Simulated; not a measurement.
PdRhN2 (R-3m), relaxed and computed with several functionals (plane waves, PAW).

```
functional  a (Å)   c (Å)  V (Å³/atom)  ΔH_f (eV/atom)
----------  -----  ------  -----------  --------------
r²SCAN      2.962  18.316        11.60            0.60
PBEsol      2.929  18.304        11.33            0.55
PBE         2.985  18.396        11.83            0.67
```

Typed or built starts, not in the databases checked: PdRhN2, R-3m (Rh on 3b, Pd on 3a, N on 6c). Began spin-polarised and lost the moments: PdRhN2, R-3m (Rh on 3b, Pd on 3a, N on 6c) with r²SCAN; PdRhN2, R-3m (Rh on 3b, Pd on 3a, N on 6c) with PBEsol; PdRhN2, R-3m (Rh on 3b, Pd on 3a, N on 6c) with PBE. All cells were relaxed under the symmetry of their starts (and spin orders); stability against distortions was not tested throughout. Spin–orbit coupling is left out wherever it is not named.

Potentials: the later of the program's two PAW sets.

The program is a plane-wave DFT code.

Formation energies count from the lowest solids of the elements computed at the same level, not from gases.
